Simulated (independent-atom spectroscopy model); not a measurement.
# X-ray reflectivity of Ni / CoSi₂ / W / Si

Calculated: specular X-ray reflectivity by Parratt recursion with Névot-Croce roughness and Henke factors; no beam divergence or background; θ is the grazing angle of incidence, not 2θ. Photon energy 10000 eV; layers from the top.

| layer | density (g/cm³) | thickness (nm) | roughness of its top (nm) |
| --- | --- | --- | --- |
| Ni | 8.47 | 7.77 | 0.55 |
| CoSi₂ | 4.48 | 38.7 | 0.74 |
| W | 19.08 | 16.7 | 0.55 |
| Si | 2.33 | substrate | 0.2 |

(θ (°), log₁₀ R): (0.060, -0.02), (0.070, -0.02), (0.080, -0.02), (0.090, -0.03), (0.100, -0.03), (0.110, -0.03), (0.120, -0.04), (0.130, -0.04), (0.140, -0.05), (0.150, -0.05), (0.160, -0.05), (0.170, -0.06), (0.180, -0.06), (0.190, -0.07), (0.200, -0.08), (0.210, -0.08), (0.220, -0.09), (0.230, -0.11), (0.240, -0.13), (0.250, -0.18), (0.260, -0.17), (0.270, -0.20), (0.280, -0.36), (0.290, -0.30), (0.300, -0.21), (0.310, -0.26), (0.320, -0.47), (0.330, -1.04), (0.340, -0.33), (0.350, -0.26), (0.360, -0.34), (0.370, -0.61), (0.380, -2.72), (0.390, -0.61), (0.400, -0.36), (0.410, -0.40), (0.420, -0.62), (0.430, -1.36), (0.440, -1.31), (0.450, -0.81), (0.460, -0.86), (0.470, -1.14), (0.480, -1.33), (0.490, -1.53), (0.500, -2.24), (0.510, -1.70), (0.520, -1.21), (0.530, -1.12), (0.540, -1.30), (0.550, -1.77), (0.560, -2.05), (0.570, -1.79), (0.580, -1.80), (0.590, -2.13), (0.600, -2.45), (0.610, -2.23), (0.620, -2.28), (0.630, -3.05), (0.640, -2.46), (0.650, -1.77)

The reflectivity stays below one half from 0.36° on. Away from its ends the grid shows 8 minima deeper than 0.02 in log₁₀ R, and log₁₀ R is -1.8 at 0.65°.
